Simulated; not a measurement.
Ta (bcc (W type)), relaxed and computed with several functionals (plane waves, PAW).

```
functional  a (Å)  B₀ by P(V) fit (GPa)
----------  -----  --------------------
PBE         3.319                   196
LDA           ___                   ___
PBEsol      3.281                   210
```

**Question.** Some entries are withheld; supply them.

**Answer.** 
- LDA, a (Å): 3.253
- LDA, B₀ by P(V) fit (GPa): 219

All cells were relaxed under the symmetry of their starts (and spin orders); stability against distortions was not tested throughout. Rows with no word on spin ran without spin polarisation. Spin–orbit coupling is left out wherever it is not named.

Potentials: the earlier of the program's two PAW sets. The files were generated under PBE; for other functionals the program regenerates the frozen cores, and for LDA and PBEsol the local potential too.

The program is a plane-wave DFT code.
